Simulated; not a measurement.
The relaxed structure here is a generated cell of TaAs: the first start was made by placing the elements on the sites of a structure type, and the end was not matched to a known phase here, so it may be hypothetical. Known forms of TaAs include space group No. 109.

A relaxed structure of TaAs. Space group P2₁3 (No. 198), AFLOW prototype AB_cP8_198_a_a (B20, as in FeSi). Level of theory: PBE (plane waves to 420 eV, PAW, scalar-relativistic).

```cif
data_As4Ta4
_chemical_formula_sum 'Ta4 As4'
_space_group_name_H-M_alt 'P 1'
_space_group_IT_number 1
_cell_length_a 5.13108
_cell_length_b 5.13108
_cell_length_c 5.13108
_cell_angle_alpha 90.000
_cell_angle_beta 90.000
_cell_angle_gamma 90.000
loop_
_space_group_symop_operation_xyz
  'x, y, z'
loop_
_atom_site_label
_atom_site_type_symbol
_atom_site_fract_x
_atom_site_fract_y
_atom_site_fract_z
_atom_site_occupancy
Ta1 Ta 0.13883 0.13883 0.13883 1
Ta2 Ta 0.63883 0.36117 0.86117 1
Ta3 Ta 0.86117 0.63883 0.36117 1
Ta4 Ta 0.36117 0.86117 0.63883 1
As1 As 0.84484 0.84484 0.84484 1
As2 As 0.34484 0.65516 0.15516 1
As3 As 0.15516 0.34484 0.65516 1
As4 As 0.65516 0.15516 0.34484 1
```

Volume per atom: 16.89 Å³
Density: 12.58 g/cm³
Band gap: zero (metallic)
Density of states at the Fermi level: about 0.68 states/eV/atom (0.05 eV Fermi–Dirac broadening, 9×9×9 k-mesh)
Shortest distances: As–Ta 2.61 Å; Ta–Ta 3.15 Å; As–As 3.17 Å
k-mesh: 9×9×9

Band energies at high-symmetry points (eV from the Fermi level; labels of this space group; no spin-orbit coupling), from −5 eV up to 2.8 eV:

| point | energies |
|---|---|
| Γ | -4.16 -3.64 -3.64 -2.82 -2.82 -2.82 -1.93 -1.93 -1.93 0.77 0.77 0.77 1.92 2.11 2.11 2.53 2.53 2.53 |
| X | -4.44 -4.44 -4.15 -4.15 -2.97 -2.97 -2.52 -2.52 -2.08 -2.08 -0.62 -0.62 0.82 0.82 1.14 1.14 1.91 1.91 2.15 2.15 |
| M | -4.29 -4.29 -2.58 -2.58 -2.00 -2.00 -1.24 -1.24 -0.41 -0.41 -0.40 -0.40 0.75 0.75 1.62 1.62 |
| R | -3.52 -3.52 -3.52 -3.52 -3.21 -3.21 -3.21 -3.21 -0.07 -0.07 -0.07 -0.07 0.38 0.38 0.38 0.38 1.15 1.15 1.15 1.15 |
| X1 | -4.44 -4.44 -4.15 -4.15 -2.97 -2.97 -2.52 -2.52 -2.08 -2.08 -0.62 -0.62 0.82 0.82 1.14 1.14 1.91 1.91 2.15 2.15 |

No spin polarisation in the result.

The run could not lose the symmetry of its start; a randomly shaken copy of 8 atoms returns to this structure.
